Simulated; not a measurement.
Simulated powder pattern, Cu Kα1, λ = 1.54056 Å (kinematic, ideal powder, no thermal factors, no anomalous dispersion; the 30 strongest lines at most, above 1 %, up to 2θ = 90°):

| 2θ (°) | d (Å) | I/Imax (%) |
|---|---|---|
| 21.39 | 4.150 | 23 |
| 22.47 | 3.954 | 41 |
| 31.22 | 2.863 | 100 |
| 31.99 | 2.796 | 46 |
| 38.80 | 2.319 | 2.0 |
| 43.58 | 2.075 | 20 |
| 45.86 | 1.977 | 38 |
| 49.57 | 1.837 | 8.6 |
| 51.14 | 1.785 | 8.6 |
| 51.65 | 1.768 | 8.3 |
| 55.07 | 1.666 | 19 |
| 56.53 | 1.627 | 35 |
| 65.12 | 1.431 | 21 |
| 66.87 | 1.398 | 11 |
| 69.83 | 1.346 | 6.1 |
| 71.10 | 1.325 | 3.1 |
| 71.53 | 1.318 | 1.5 |
| 72.30 | 1.306 | 9.0 |
| 75.64 | 1.256 | 7.4 |
| 76.06 | 1.250 | 7.2 |
| 76.81 | 1.240 | 1.8 |
| 83.27 | 1.159 | 10 |
| 85.63 | 1.133 | 1.9 |
| 87.64 | 1.113 | 1.7 |
| 89.24 | 1.097 | 1.8 |
| 89.98 | 1.090 | 11 |

The pattern belongs to a structure relaxed with the unnamed program at the HSE06 level (PAW).

Problem. Which compound is it?
A. KNbO3, P4mm (Nb on 1b, K on 1a, O on 1b, O on 2c)
B. SrSnO3, cubic perovskite
C. BeO, P6_3mc (Be on 2a, Be on 2b, O on 2a, O on 2b)
D. LaAlO3, cubic perovskite

Solution. A, KNbO3, P4mm (Nb on 1b, K on 1a, O on 1b, O on 2c)

Problem. Give the lattice parameters.

Solution. a = 3.954 Å, c = 4.150 Å.

This is a known high-temperature phase of the composition, computed here at zero pressure and temperature. The HSE06 relaxation kept the symmetry of its start; its stability against distortions is not shown here. No spin polarisation was allowed.

Potentials: the later of the program's two PAW sets.
